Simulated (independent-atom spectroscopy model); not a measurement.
**X-ray reflectivity of La / MoS₂ / LiF / InP**

Simulated: specular X-ray reflectivity by Parratt recursion with Névot-Croce roughness and Henke factors; no beam divergence or background; θ is the grazing angle of incidence, not 2θ. Photon energy 8047.8 eV; layers from the top.

```tsv
layer	density (g/cm³)	thickness (nm)	roughness of its top (nm)
La	6.09	2.84	0.7
MoS₂	4.87	6.58	0.81
LiF	2.43	6.25	0.14
InP	4.81	substrate	0.95
```

(θ (°), log₁₀ R): (0.100, -0.04), (0.150, -0.07), (0.200, -0.10), (0.250, -0.17), (0.300, -1.11), (0.350, -0.61), (0.400, -0.88), (0.450, -1.42), (0.500, -2.60), (0.550, -2.70), (0.600, -2.22), (0.650, -2.24), (0.700, -2.41), (0.750, -2.58), (0.800, -2.66), (0.850, -2.78), (0.900, -3.05), (0.950, -3.64), (1.000, -4.79), (1.050, -3.76), (1.100, -3.40), (1.150, -3.32), (1.200, -3.41), (1.250, -3.62), (1.300, -3.94), (1.350, -4.40), (1.400, -5.16), (1.450, -6.66), (1.500, -5.02), (1.550, -4.58), (1.600, -4.40), (1.650, -4.36), (1.700, -4.44), (1.750, -4.62), (1.800, -4.91), (1.850, -5.25), (1.900, -5.40), (1.950, -5.25), (2.000, -5.10), (2.050, -5.02)

The reflectivity stays below one half from 0.3° on. Away from its ends the grid shows 5 minima deeper than 0.02 in log₁₀ R, and log₁₀ R is -5.0 at 2.05°.
